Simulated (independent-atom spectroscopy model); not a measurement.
## X-ray reflectivity of ZnO / LiF / Si

Calculated: specular X-ray reflectivity by Parratt recursion with Névot-Croce roughness and Henke factors; no beam divergence or background; θ is the grazing angle of incidence, not 2θ. Photon energy 6930.3 eV; layers from the top.

| layer | density (g/cm³) | thickness (nm) | roughness of its top (nm) |
| --- | --- | --- | --- |
| ZnO | 5.05 | 4.7 | 0.8 |
| LiF | 2.29 | 51.2 | 0.47 |
| Si | 2.33 | substrate | 0.98 |

(θ (°), log₁₀ R): (0.070, 0.00), (0.090, -0.01), (0.110, -0.01), (0.130, -0.01), (0.150, -0.01), (0.170, -0.01), (0.190, -0.02), (0.210, -0.02), (0.230, -0.03), (0.250, -0.08), (0.270, -0.29), (0.290, -0.50), (0.310, -0.51), (0.330, -0.69), (0.350, -0.75), (0.370, -0.78), (0.390, -0.89), (0.410, -0.99), (0.430, -1.02), (0.450, -1.07), (0.470, -1.18), (0.490, -1.26), (0.510, -1.29), (0.530, -1.35), (0.550, -1.45), (0.570, -1.54), (0.590, -1.58), (0.610, -1.63), (0.630, -1.72), (0.650, -1.82), (0.670, -1.87), (0.690, -1.92), (0.710, -2.00), (0.730, -2.11), (0.750, -2.19), (0.770, -2.24), (0.790, -2.32), (0.810, -2.43), (0.830, -2.54), (0.850, -2.62), (0.870, -2.68), (0.890, -2.79), (0.910, -2.94), (0.930, -3.06), (0.950, -3.13), (0.970, -3.24), (0.990, -3.42), (1.010, -3.61), (1.030, -3.74), (1.050, -3.85)

The reflectivity stays below one half from 0.29° on. Away from its ends the grid shows no minima deeper than 0.02 in log₁₀ R, and log₁₀ R is -3.9 at 1.05°.
